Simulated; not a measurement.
PtSe2:
```yaml
crystal:
  lattice:
    - [5.66025, 0.00000, 0.00000]
    - [0.00000, 5.84100, 0.00000]
    - [0.00000, 0.00000, 29.00000]
  atoms:
    - { symbol: Pt, position: [0.00000, 0.00000, 0.50000] }
    - { symbol: Pt, position: [0.50000, 0.50000, 0.50000] }
    - { symbol: Se, position: [0.11047, 0.37928, 0.47394] }
    - { symbol: Se, position: [0.88953, 0.62072, 0.52606] }
    - { symbol: Se, position: [0.38953, 0.87928, 0.47394] }
    - { symbol: Se, position: [0.61047, 0.12072, 0.52606] }
```
The layer is periodic in x and y and isolated along z.

Relaxed with r²SCAN+D4.

Question: All from DFT-r²SCAN+D4 with PAW potentials, unless another level is named. Give the electron effective mass with spin–orbit coupling, in the valley on the Y–Γ line, 39 % of the way from Y.

Answer: 1.2 along x, 0.44 along y (mₑ).

Question: What about the band gap, without spin–orbit coupling?

Answer: 1.84 eV (indirect).

Question: And the hole effective mass, also without spin–orbit coupling, in the valley on the Γ–X line, 82 % of the way from Γ?

Answer: 0.53 along x, 1.1 along y (mₑ).

Space group P2_1/c (puckered pentagonal (PdSe2)-type). The layer was typed in or built on a layer type; whether it exists free-standing was not checked. The r²SCAN+D4 relaxation kept the symmetry of its start; its stability against distortions is not shown here. No spin polarisation was allowed. Scalar-relativistic: spin–orbit coupling is off unless named, which matters more the heavier the elements.

Potentials: the later of the program's two PAW sets.
